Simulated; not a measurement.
An input:

Input:
```yaml
crystal:
  lattice:
    - [4.7997641924, 0.0, 0.0]
    - [0.0, 4.7997641924, 0.0]
    - [0.0, 0.0, 3.1757041165]
  atoms:
    - { symbol: Zn, position: [0.5, 0.5, 0.5] }
    - { symbol: Zn, position: [0.0, 0.0, 0.0] }
    - { symbol: F, position: [0.6956222883, 0.6956222883, 0.0] }
    - { symbol: F, position: [0.3043777117, 0.3043777117, 0.0] }
    - { symbol: F, position: [0.8043777117, 0.1956222883, 0.5] }
    - { symbol: F, position: [0.1956222883, 0.8043777117, 0.5] }
kpoints:
  mp_grid: { grid: [6, 6, 9] }
basis: { xc_grid: 2 }
hamiltonian:
  xc: pbe
  pseudopotentials: { kind: paw }
scf:
  occupations: { method: gaussian, width: 0.01 }
relax:
  f_tol: 0.01
  max_steps: 60
  cell: { stress_tol: 0.015 }
output: { eigenvalues: true }
```

Question: How many symmetry operations and irreducible k-points will the run report?

Answer: 16 operations, 50 of 324 k-points.

Question: With a cutoff of 420 eV, how many plane waves at Γ?

Answer: 1431.

It took about 24 core-seconds (a rough figure) on shared server cores.

Space group P4_2/mnm (rutile). The PBE relaxation kept the symmetry of its start.

Potentials: the later of the program's two PAW sets.

The program is a plane-wave DFT code.
